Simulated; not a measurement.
Here is the system:

ZrTa:
```cif
data_Ta2Zr2
_chemical_formula_sum 'Ta2 Zr2'
_space_group_name_H-M_alt 'P 1'
_space_group_IT_number 1
_cell_length_a 4.64804
_cell_length_b 3.49961
_cell_length_c 4.89364
_cell_angle_alpha 90.000
_cell_angle_beta 90.000
_cell_angle_gamma 90.000
loop_
_space_group_symop_operation_xyz
  'x, y, z'
loop_
_atom_site_label
_atom_site_type_symbol
_atom_site_fract_x
_atom_site_fract_y
_atom_site_fract_z
_atom_site_occupancy
Ta1 Ta 0.25000 0.00000 0.80614 1
Ta2 Ta 0.75000 0.00000 0.19386 1
Zr1 Zr 0.25000 0.50000 0.27638 1
Zr2 Zr 0.75000 0.50000 0.72362 1
```

This is the PBEsol-relaxed structure.

All from plane-wave PAW PBEsol, unless another level is named. Predict the highest zone-centre frequency.

187 cm^-1.

And the bulk modulus (Birch–Murnaghan fit)?

127 GPa.

Space group Pmma. The start of the workflow was typed in or built on a structure type; neither database checked (COD, Materials Project) lists it. Its standing as an ambient phase is unchecked. The cell was relaxed with PBEsol under the symmetry of its start; its stability against distortions is not shown here. The run is not spin-polarised. Its formation energy is positive at this level, so the cell may be metastable or incomplete. As this level gives no gap, phonon frequencies hold no LO–TO term and depend on the k-mesh and smearing (Fermi–Dirac, 0.1 eV here). Scalar-relativistic: spin–orbit coupling is off unless named, which matters more the heavier the elements.

Potentials: the earlier of the program's two PAW sets. The files were generated under PBE; for other functionals the program regenerates the frozen cores, and for LDA and PBEsol the local potential too.
